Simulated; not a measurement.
A starting guess for Ca:

```xyz
1
Lattice="0.0000 2.7900 2.7900 2.7900 0.0000 2.7900 2.7900 2.7900 0.0000" Properties=species:S:1:pos:R:3 pbc="T T T"
Ca     0.0000     0.0000     0.0000
```

What pressure does r²SCAN+D4 in a plane-wave PAW code find here?

-0.3 GPa.

Cell and atoms are relaxed under the start's symmetry. What changes?

The volume shrinks by 1.9 % and the energy changes by -1 meV/atom; space group Fm-3m. Structure at the end of this first relaxation, on a coarse k-mesh:
```xyz
1
Lattice="0.0000 2.7719 2.7719 2.7719 0.0000 2.7719 2.7719 2.7719 0.0000" Properties=species:S:1:pos:R:3 pbc="T T T"
Ca     0.0000     0.0000     0.0000
```

The r²SCAN+D4 relaxation kept the symmetry of its start. The pairwise dispersion correction was not fitted to metals.

Potentials: the earlier of the program's two PAW sets. The files were generated under PBE; for other functionals the program regenerates the frozen cores, and for LDA and PBEsol the local potential too.
